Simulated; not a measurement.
### Question
Band gap from LDA minus that from PBEsol (eV), each on its own relaxed cell (plane waves, PAW; no spin–orbit coupling, no Hubbard U), over 21 phases of the class «nitrides»: what sign and size do you expect?

### Answer
Mean 0.07 eV, median 0.04 eV, mean absolute 0.13 eV; eight in ten lie between -0.08 and 0.27 eV, and 57 % are above zero.

Some cases that may be named, with their rank among the 21 from the lowest: Ca3BiN, anti-perovskite -0.08 eV (rank 4); CaZrN2, R-3m (Ca on 3a, Zr on 3b, N on 6c) -0.06 eV (rank 6); AlSiCN, P3m1 (Al on 1b, Si on 1c, C on 1b, N on 1c) 0.01 eV (rank 10); Si3N4, P6_3/m (Si on 6h, N on 2c, N on 6h) 0.04 eV (rank 11); AlGa3N4, Pm (Pearson symbol mP8) 0.26 eV (rank 18); Ge3N4, P6_3/m (Ge on 6h, N on 2c, N on 6h) 0.29 eV (rank 20).

The phases are those computed here (of each formula those with measured values and the lowest at some level), not a balanced benchmark, and neither functional is the truth. Pairs that end in unlike spin orders or unlike minima (c/a over 6 % apart, 30 % for weakly bound crystals), magnets with 4f shells, solids of gases and phases set aside for tests are left out.

Standing as an ambient phase not checked: Ca3BiN, anti-perovskite; CaZrN2, R-3m (Ca on 3a, Zr on 3b, N on 6c); AlSiCN, P3m1 (Al on 1b, Si on 1c, C on 1b, N on 1c); AlGa3N4, Pm (Pearson symbol mP8). Perhaps ordered models of mixed-site phases: AlGa3N4, Pm (Pearson symbol mP8). All cells were relaxed under the symmetry of their starts (and spin orders); stability against distortions was not tested throughout. Named crystals with no word on spin ran without spin polarisation. Spin–orbit coupling is left out wherever it is not named.

Potentials: the later of the program's two PAW sets.

The program is a plane-wave DFT code.
